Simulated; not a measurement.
**Computed properties of MgAl$_{3}$N$_{3}$O**

MgAl3N3O:
```
CELL_PARAMETERS angstrom
      5.08577     0.00000     0.00000
      0.00000     3.17210     0.00000
     -0.01004     0.00000     5.53081
ATOMIC_POSITIONS crystal
  Mg 0.48908 0.00000 0.33398
  Al 0.01592 0.50000 0.15361
  O  0.90537 0.00000 0.33416
  N  0.37033 0.50000 0.15067
  Al 0.48657 0.50000 0.83590
  Al 0.00803 0.00000 0.67860
  N  0.87213 0.50000 0.83116
  N  0.37257 0.00000 0.68191
```

Space group Pm (No. 6); conventional cell a = 5.086 Å, b = 3.172 Å, c = 5.531 Å, α = 90.00°, β = 90.10°, γ = 90.00°.

Method: DFT-PBE with PAW potentials. Structure relaxed to zero pressure with the same functional. Other levels are named where they apply.

### Cell and energy

* **Volume per atom**: 11.15 Å³
* **Density**: 3.04 g/cm³
* **Formation energy from the elements (no fitted shifts)**: -1.50 eV/atom

### Electronic structure

- Band gap: 1.77 eV (direct)
- Valence-band maximum: at Γ
- Conduction-band minimum: at Γ
- Electron effective mass: 0.28, 0.28, 0.29 mₑ (principal values)
- Hole effective mass: 0.36, 7.6, 22 mₑ (principal values)

### Mechanics

* **Bulk modulus (Birch–Murnaghan fit)**: 157 GPa
* **Pressure derivative B′**: 4.1

The start of the workflow was typed in or built on a structure type; neither database checked (COD, Materials Project) lists it. Whether it is the stable phase at ambient conditions was not checked. The PBE relaxation kept the symmetry of its start; whether a distortion lowers the energy is not shown. The references are the lowest solids computed at this level, not always the standard phases (solids in place of the gases).

Potentials: the earlier of the program's two PAW sets.
